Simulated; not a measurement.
HfO₂:
```cif
data_Hf8O16
_chemical_formula_sum 'Hf8 O16'
_space_group_name_H-M_alt 'Pbca'
_space_group_IT_number 61
_space_group_name_Hall '-P 2ac 2ab'
_cell_length_a 5.04570
_cell_length_b 9.98148
_cell_length_c 5.21790
_cell_angle_alpha 90.000
_cell_angle_beta 90.000
_cell_angle_gamma 90.000
loop_
_atom_site_label
_atom_site_type_symbol
_atom_site_symmetry_multiplicity
_atom_site_Wyckoff_symbol
_atom_site_fract_x
_atom_site_fract_y
_atom_site_fract_z
_atom_site_occupancy
Hf1 Hf 8 c 0.25422 0.11530 0.03570 1
O1 O 8 c 0.49747 0.47678 0.23841 1
O2 O 8 c 0.12775 0.20966 0.37504 1
```

Relaxed at zero pressure with DFT-PBEsol with PAW potentials.

**Question.** The volume is raised by 9 % and shape and atoms relax at that volume. What pressure results, and how do the axes share the change?

**Answer.** -16.8 GPa; a 3.1 %, b 3.0 %, c 2.6 %; the energy rises by 56 meV/atom.

**Question.** The gap sampled on the k-mesh is 4.23 eV before. And after?

**Answer.** 3.95 eV.

**Question.** Give the new structure.

**Answer.** 
Space group Pbca (No. 61); a = 5.204 Å, b = 10.284 Å, c = 5.353 Å, α = β = γ = 90.00°

| atom | site | symmetry | x | y | z |
|---|---|---|---|---|---|
| Hf | 8c | 1 | 0.2492 | 0.1163 | 0.0396 |
| O | 8c | 1 | 0.0018 | 0.4813 | 0.2615 |
| O | 8c | 1 | 0.1115 | 0.2146 | 0.3658 |

The phase is kept; no other phase was compared at this pressure.

The workflow started from a Materials Project entry (that database holds measured and hypothetical structures alike); the Crystallography Open Database files this formula in space group No. 61, but the cells were not matched. It is not the phase usual at ambient conditions (monoclinic, space group No. 14). Symmetry was held in the PBEsol relaxation; its stability against distortions is not shown here. No spin polarisation was allowed. Spin–orbit coupling is left out wherever it is not named.

Potentials: the later of the program's two PAW sets.
